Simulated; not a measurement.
Mn$_{3}$Sn:
```
CELL_PARAMETERS angstrom
      5.38773     0.00000     0.00000
     -2.69386     4.66591     0.00000
      0.00000     0.00000     8.50868
ATOMIC_POSITIONS crystal
  Mn 0.84924 0.69848 0.86949
  Mn 0.15076 0.84924 0.13051
  Mn 0.30152 0.15076 0.86949
  Mn 0.15076 0.30152 0.13051
  Mn 0.84924 0.15076 0.86949
  Mn 0.69848 0.84924 0.13051
  Sn 0.33333 0.66667 0.88131
  Sn 0.66667 0.33333 0.11869
  Mn 0.84924 0.69848 0.36949
  Mn 0.15076 0.84924 0.63051
  Mn 0.30152 0.15076 0.36949
  Mn 0.15076 0.30152 0.63051
  Mn 0.84924 0.15076 0.36949
  Mn 0.69848 0.84924 0.63051
  Sn 0.33333 0.66667 0.38131
  Sn 0.66667 0.33333 0.61869
```
The run is spin-polarised; directions of the spins, atom by atom: ↑ ↑ ↑ ↑ ↑ ↑ 0 0 ↓ ↓ ↓ ↓ ↓ ↓ 0 0.

Relaxed with PBEsol. Special points in fractions of this cell's reciprocal vectors: Γ (0.000, 0.000, 0.000); M (0.500, 0.000, 0.000); K (0.333, 0.333, 0.000); A (0.000, 0.000, 0.500); L (0.500, 0.000, 0.500); H (0.333, 0.333, 0.500).

Q: List the band energies nearest the Fermi level at these points for plane-wave PAW PBEsol.

A: In eV from the Fermi level; about four levels below and three above (degenerate sets whole), none deeper than 8.9 eV; points with the same levels are listed once.

| k | below | above |
|---|---|---|
| Γ ↑ | -0.57 -0.57 -0.49 -0.49 | 0.03 0.16 0.39 |
| M ↑ | -0.56 -0.45 -0.33 -0.30 | 0.09 0.16 0.36 |
| K ↑ | -0.54 -0.54 -0.48 -0.29 | 0.06 0.06 0.09 |
| A ↑ | -0.55 -0.55 -0.46 -0.46 -0.21 | 0.07 0.48 0.58 |
| L ↑ | -0.64 -0.49 -0.39 -0.37 | 0.12 0.12 0.15 |
| H ↑ | -0.54 -0.50 -0.50 -0.36 | 0.10 0.10 0.17 0.17 |

Space group P-3m1. The workflow started from an entry of the Crystallography Open Database (COD); the relaxed space group is not among those it files for this formula. COD files the formula under space group No. 194. Whether it is the stable phase at ambient conditions was not checked. The PBEsol relaxation kept the symmetry of its start, as lowered by the spin order; whether a distortion lowers the energy is not shown. The final state is antiferromagnetic, chosen from 5 collinear starts compared on coarse meshes (ties went to the first, and starts can fall back to one state), not a proven ground state: real Mn$_{3}$Sn orders in a non-collinear triangular arrangement, which was not tried. The volume moved by -15 % from the start of the relaxation. Its formation energy is positive at this level and in this collinear order. The volume fell by over 15 % from the filed cell, with Mn moments of only about 1.9 μB in this collinear state, so the levels belong to a strongly compressed cell. Point labels and valley counts follow the cell and symmetry of the run, lower than the named group. Spin–orbit coupling is left out wherever it is not named.

Potentials: the later of the program's two PAW sets.
